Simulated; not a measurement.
Input, command and steps of a relaxation.

```yaml
crystal:
  lattice:
    - [-4.6915865585, 4.6915865585, 0.0]
    - [0.0, 4.6915865585, -4.6915865585]
    - [-4.6915865585, 0.0, -4.6915865585]
  atoms:
    - { symbol: Ag, position: [0.625, 0.625, 0.125] }
    - { symbol: Cu, position: [0.125, 0.125, 0.625] }
    - { symbol: Ag, position: [0.125, 0.625, 0.625] }
    - { symbol: Ag, position: [0.625, 0.125, 0.125] }
    - { symbol: Cu, position: [0.625, 0.125, 0.625] }
    - { symbol: Ag, position: [0.125, 0.625, 0.125] }
    - { symbol: Ag, position: [0.625, 0.625, 0.625] }
    - { symbol: Ag, position: [0.125, 0.125, 0.125] }
    - { symbol: O, position: [0.0, 0.0, 0.0] }
    - { symbol: O, position: [0.5, 0.5, 0.5] }
    - { symbol: O, position: [0.75, 0.75, 0.75] }
    - { symbol: O, position: [0.25, 0.25, 0.25] }
basis:
  ecutwfc: 420
kpoints:
  mp_grid: { grid: [8, 8, 8] }
hamiltonian:
  xc: pbe
  hubbard: { sites: [{ species: Cu, l: d, u_eff: 4.0 }] }
scf:
  occupations: { method: gaussian, width: 0.1 }
output:
  forces: true
  stress: true
  eigenvalues: true
relax:
  adjacent_minimum: "off"
  f_tol: 0.015
  max_steps: 60
  cell: { stress_tol: 0.15 }
```

```bash
dft run input.yaml --threads 2 --pin off --max-ram 5120MiB --backend cpu --events-out ev --progress --plain --runs-dir out
```

These are results of an electronic-structure code, DFT PBE+U, scalar-relativistic, plane waves, PAW, not measurements.

Of 11 frames 9 are shown, positions in Å and forces in eV/Å; the SCF threshold varies from step to step. Steps run on the plane waves of an earlier cell, with a Pulay correction in the pressure. The basis is chosen afresh for the last frame, the zero of the energies, and at times for earlier ones too; energy and pressure step there, also at an unchanged geometry. The mark taken_back stands on steps that the optimiser undid.

```xyz
12
Lattice="-4.6916 4.6916 0.0000 0.0000 4.6916 -4.6916 -4.6916 0.0000 -4.6916" Properties=species:S:1:pos:R:3:forces:R:3 pbc="T T T" step=1 free_energy_over_end_meV_per_atom=61.03 pressure_GPa=1.12
Ag   -3.5187    5.8645   -3.5187    0.0000    0.0000    0.0000
Cu   -3.5187    1.1729   -3.5187    0.0000    0.0000    0.0000
Ag   -3.5187    3.5187   -5.8645    0.0000    0.0000    0.0000
Ag   -3.5187    3.5187   -1.1729    0.0000    0.0000    0.0000
Cu   -5.8645    3.5187   -3.5187    0.0000    0.0000    0.0000
Ag   -1.1729    3.5187   -3.5187    0.0000    0.0000    0.0000
Ag   -5.8645    5.8645   -5.8645    0.0000    0.0000    0.0000
Ag   -1.1729    1.1729   -1.1729    0.0000    0.0000    0.0000
O     0.0000    0.0000    0.0000    1.0292    1.0292    0.9513
O    -4.6916    4.6916   -4.6916   -1.0292   -1.0292    0.9513
O    -7.0374    7.0374   -7.0374    1.0292    1.0292   -0.9513
O    -2.3458    2.3458   -2.3458   -1.0292   -1.0292   -0.9513
12
Lattice="-4.7503 4.7503 0.0000 -0.0402 4.7101 -4.7014 -4.7101 0.0402 -4.7014" Properties=species:S:1:pos:R:3:forces:R:3 pbc="T T T" step=2 free_energy_over_end_meV_per_atom=28.58 pressure_GPa=-0.42
Ag   -3.5828    5.9178   -3.5261    0.0000    0.0000    0.0000
Cu   -3.5426    1.2077   -3.5261    0.0000    0.0000    0.0000
Ag   -3.5627    3.5627   -5.8768    0.0000    0.0000    0.0000
Ag   -3.5627    3.5627   -1.1754    0.0000    0.0000    0.0000
Cu   -5.9178    3.5828   -3.5261    0.0000    0.0000    0.0000
Ag   -1.2077    3.5426   -3.5261    0.0000    0.0000    0.0000
Ag   -5.9379    5.9379   -5.8768    0.0000    0.0000    0.0000
Ag   -1.1876    1.1876   -1.1754    0.0000    0.0000    0.0000
O     0.0369    0.0369    0.0183    0.7301    0.7301    0.6853
O    -4.7872    4.7134   -4.6831   -0.7301   -0.7301    0.6853
O    -7.0885    7.1624   -7.0704    0.7301    0.7301   -0.6853
O    -2.4121    2.3382   -2.3690   -0.7301   -0.7301   -0.6853
12
Lattice="-4.7722 4.7722 0.0000 -0.1606 4.6116 -4.5538 -4.6116 0.1606 -4.5538" Properties=species:S:1:pos:R:3:forces:R:3 pbc="T T T" step=3 free_energy_over_end_meV_per_atom=64.07 pressure_GPa=7.65 taken_back
Ag   -3.6594    5.8849   -3.4154    0.0000    0.0000    0.0000
Cu   -3.4988    1.2733   -3.4154    0.0000    0.0000    0.0000
Ag   -3.5791    3.5791   -5.6923    0.0000    0.0000    0.0000
Ag   -3.5791    3.5791   -1.1384    0.0000    0.0000    0.0000
Cu   -5.8849    3.6594   -3.4154    0.0000    0.0000    0.0000
Ag   -1.2733    3.4988   -3.4154    0.0000    0.0000    0.0000
Ag   -5.9652    5.9652   -5.6923    0.0000    0.0000    0.0000
Ag   -1.1930    1.1930   -1.1384    0.0000    0.0000    0.0000
O     0.1575    0.1575    0.0918   -1.4800   -1.4800   -1.7193
O    -4.9297    4.6147   -4.4620    1.4800    1.4800   -1.7193
O    -7.0007    7.3157   -6.9225   -1.4800   -1.4800    1.7193
O    -2.5436    2.2286   -2.3687    1.4800    1.4800    1.7193
12
Lattice="-4.8187 4.8187 0.0000 -0.1158 4.7029 -4.6702 -4.7029 0.1158 -4.6702" Properties=species:S:1:pos:R:3:forces:R:3 pbc="T T T" step=4 free_energy_over_end_meV_per_atom=1.98 pressure_GPa=-0.03
Ag   -3.6719    5.9654   -3.5027    0.0000    0.0000    0.0000
Cu   -3.5561    1.2626   -3.5027    0.0000    0.0000    0.0000
Ag   -3.6140    3.6140   -5.8378    0.0000    0.0000    0.0000
Ag   -3.6140    3.6140   -1.1676    0.0000    0.0000    0.0000
Cu   -5.9654    3.6719   -3.5027    0.0000    0.0000    0.0000
Ag   -1.2626    3.5561   -3.5027    0.0000    0.0000    0.0000
Ag   -6.0233    6.0233   -5.8378    0.0000    0.0000    0.0000
Ag   -1.2047    1.2047   -1.1676    0.0000    0.0000    0.0000
O     0.0981    0.0981    0.0423    0.0463    0.0463    0.0493
O    -4.9167    4.7206   -4.6279   -0.0463   -0.0463    0.0493
O    -7.1299    7.3261   -7.0476    0.0463    0.0463   -0.0493
O    -2.5074    2.3112   -2.3774   -0.0463   -0.0463   -0.0493
12
Lattice="-4.8398 4.8398 0.0000 -0.1354 4.7045 -4.6625 -4.7045 0.1354 -4.6625" Properties=species:S:1:pos:R:3:forces:R:3 pbc="T T T" step=5 free_energy_over_end_meV_per_atom=1.69 pressure_GPa=0.10
Ag   -3.6976    5.9821   -3.4969    0.0000    0.0000    0.0000
Cu   -3.5622    1.2776   -3.4969    0.0000    0.0000    0.0000
Ag   -3.6299    3.6299   -5.8281    0.0000    0.0000    0.0000
Ag   -3.6299    3.6299   -1.1656    0.0000    0.0000    0.0000
Cu   -5.9821    3.6976   -3.4969    0.0000    0.0000    0.0000
Ag   -1.2776    3.5622   -3.4969    0.0000    0.0000    0.0000
Ag   -6.0498    6.0498   -5.8281    0.0000    0.0000    0.0000
Ag   -1.2100    1.2100   -1.1656    0.0000    0.0000    0.0000
O     0.1026    0.1026    0.0398   -0.0220   -0.0220   -0.0388
O    -4.9424    4.7373   -4.6227    0.0220    0.0220   -0.0388
O    -7.1572    7.3623   -7.0335   -0.0220   -0.0220    0.0388
O    -2.5225    2.3174   -2.3710    0.0220    0.0220    0.0388
12
Lattice="-4.9371 4.9371 0.0000 -0.2156 4.7215 -4.6346 -4.7215 0.2156 -4.6346" Properties=species:S:1:pos:R:3:forces:R:3 pbc="T T T" step=7 free_energy_over_end_meV_per_atom=1.24 pressure_GPa=0.00
Ag   -3.8106    6.0636   -3.4760    0.0000    0.0000    0.0000
Cu   -3.5950    1.3421   -3.4760    0.0000    0.0000    0.0000
Ag   -3.7028    3.7028   -5.7933    0.0000    0.0000    0.0000
Ag   -3.7028    3.7028   -1.1587    0.0000    0.0000    0.0000
Cu   -6.0636    3.8106   -3.4760    0.0000    0.0000    0.0000
Ag   -1.3421    3.5950   -3.4760    0.0000    0.0000    0.0000
Ag   -6.1714    6.1714   -5.7933    0.0000    0.0000    0.0000
Ag   -1.2343    1.2343   -1.1587    0.0000    0.0000    0.0000
O     0.1027    0.1027    0.0006    0.0005    0.0005   -0.0031
O    -5.0398    4.8345   -4.6341   -0.0005   -0.0005   -0.0031
O    -7.3030    7.5083   -6.9525    0.0005    0.0005    0.0031
O    -2.5712    2.3659   -2.3179   -0.0005   -0.0005    0.0031
12
Lattice="-4.9371 4.9371 0.0000 -0.2156 4.7215 -4.6346 -4.7215 0.2156 -4.6346" Properties=species:S:1:pos:R:3:forces:R:3 pbc="T T T" step=8 free_energy_over_end_meV_per_atom=0.47 pressure_GPa=0.05
Ag   -3.8106    6.0636   -3.4760    0.0000    0.0000    0.0000
Cu   -3.5950    1.3421   -3.4760    0.0000    0.0000    0.0000
Ag   -3.7028    3.7028   -5.7933    0.0000    0.0000    0.0000
Ag   -3.7028    3.7028   -1.1587    0.0000    0.0000    0.0000
Cu   -6.0636    3.8106   -3.4760    0.0000    0.0000    0.0000
Ag   -1.3421    3.5950   -3.4760    0.0000    0.0000    0.0000
Ag   -6.1714    6.1714   -5.7933    0.0000    0.0000    0.0000
Ag   -1.2343    1.2343   -1.1587    0.0000    0.0000    0.0000
O     0.1027    0.1027    0.0006    0.0013    0.0013   -0.0024
O    -5.0398    4.8345   -4.6341   -0.0013   -0.0013   -0.0024
O    -7.3030    7.5083   -6.9525    0.0013    0.0013    0.0024
O    -2.5712    2.3659   -2.3179   -0.0013   -0.0013    0.0024
12
Lattice="-5.0017 5.0017 0.0000 -0.2689 4.7328 -4.6138 -4.7328 0.2689 -4.6138" Properties=species:S:1:pos:R:3:forces:R:3 pbc="T T T" step=9 free_energy_over_end_meV_per_atom=0.12 pressure_GPa=0.03
Ag   -3.8857    6.1177   -3.4604    0.0000    0.0000    0.0000
Cu   -3.6168    1.3849   -3.4604    0.0000    0.0000    0.0000
Ag   -3.7513    3.7513   -5.7673    0.0000    0.0000    0.0000
Ag   -3.7513    3.7513   -1.1535    0.0000    0.0000    0.0000
Cu   -6.1177    3.8857   -3.4604    0.0000    0.0000    0.0000
Ag   -1.3849    3.6168   -3.4604    0.0000    0.0000    0.0000
Ag   -6.2521    6.2521   -5.7673    0.0000    0.0000    0.0000
Ag   -1.2504    1.2504   -1.1535    0.0000    0.0000    0.0000
O     0.1035    0.1035   -0.0235    0.0018    0.0018   -0.0050
O    -5.1052    4.8982   -4.6373   -0.0018   -0.0018   -0.0050
O    -7.3990    7.6061   -6.8973    0.0018    0.0018    0.0050
O    -2.6044    2.3973   -2.2834   -0.0018   -0.0018    0.0050
12
Lattice="-5.0368 5.0368 0.0000 -0.2947 4.7421 -4.5984 -4.7421 0.2947 -4.5984" Properties=species:S:1:pos:R:3:forces:R:3 pbc="T T T" step=11 free_energy_over_end_meV_per_atom=0.00 pressure_GPa=-0.02
Ag   -3.9249    6.1486   -3.4488    0.0000    0.0000    0.0000
Cu   -3.6302    1.4065   -3.4488    0.0000    0.0000    0.0000
Ag   -3.7776    3.7776   -5.7480    0.0000    0.0000    0.0000
Ag   -3.7776    3.7776   -1.1496    0.0000    0.0000    0.0000
Cu   -6.1486    3.9249   -3.4488    0.0000    0.0000    0.0000
Ag   -1.4065    3.6302   -3.4488    0.0000    0.0000    0.0000
Ag   -6.2959    6.2959   -5.7480    0.0000    0.0000    0.0000
Ag   -1.2592    1.2592   -1.1496    0.0000    0.0000    0.0000
O     0.1045    0.1045   -0.0360   -0.0025   -0.0025    0.0011
O    -5.1412    4.9323   -4.6344    0.0025    0.0025    0.0011
O    -7.4507    7.6596   -6.8616   -0.0025   -0.0025   -0.0011
O    -2.6228    2.4139   -2.2632    0.0025    0.0025   -0.0011
```

Cost: a run of the PBE+U cell relaxation behind this (12 atoms in its input) took 9.2 min on 2 threads of Intel Xeon 6975P-C (Granite Rapids), with a peak memory of 2.5 GiB. The host was shared with other jobs. The program was a development build.
